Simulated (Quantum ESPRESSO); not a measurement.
Band energies of WSe₂ bilayer

```
WSe2
1.0
    3.28369     0.00000     0.00000
   -1.64184     2.84376     0.00000
    0.00000     0.00000    29.40000
Se W
4 2
Direct
  0.33333   0.66667   0.83395
  0.33333   0.66667   0.94856
  0.66667   0.33333   0.05144
  0.66667   0.33333   0.16605
  0.66667   0.33333   0.89127
  0.33333   0.66667   0.10873
```

norm-conserving PBE (stringent potentials; Quantum ESPRESSO, 104 Ry, without SOC); path ΓMKΓ; energies in eV from the valence-band maximum.

```csv
k (1/Å),point,band 58,band 59,band 60,band 61,band 62,band 63,band 64,band 65
0.00,Γ,-1.33,-1.30,-1.30,-0.74,0.00,2.80,2.80,2.85
0.18,,-1.47,-1.36,-1.20,-0.74,-0.13,2.55,2.59,2.61
0.37,,-1.89,-1.62,-1.30,-0.83,-0.56,1.87,2.15,2.38
0.55,,-1.70,-1.65,-1.65,-1.16,-1.08,1.61,2.04,2.19
0.92,,-2.23,-1.40,-1.24,-1.17,-1.03,2.24,2.27,2.29
1.10,M,-2.32,-1.23,-1.14,-1.11,-0.95,2.33,2.35,2.56
1.32,,-2.25,-2.25,-2.10,-0.73,-0.58,2.21,2.29,2.67
1.74,K,-3.46,-2.52,-2.52,-0.23,-0.08,1.54,1.54,2.26
1.90,,-3.36,-2.51,-2.32,-0.42,-0.28,1.71,1.79,2.34
2.06,,-3.22,-2.23,-2.02,-0.70,-0.61,1.69,2.12,2.49
2.38,,-2.15,-1.53,-1.45,-0.96,-0.93,1.28,1.76,2.25
2.54,,-1.97,-1.41,-1.21,-0.92,-0.82,1.54,1.95,2.23
2.70,,-1.92,-1.37,-1.13,-0.78,-0.41,2.02,2.24,2.34
3.02,Γ,-1.33,-1.30,-1.30,-0.74,0.00,2.80,2.80,2.85
```

The PBE gap is indirect, 1.28 eV, from Γ to 50 % of the way from K to Γ; the smallest direct gap is 1.62 eV. The valence-band maximum lies 4.91 eV below the vacuum level.

Without spin-orbit coupling, band edges of such heavy elements can be off by tenths of an eV.

Geometry relaxed with PBE+D3(BJ).
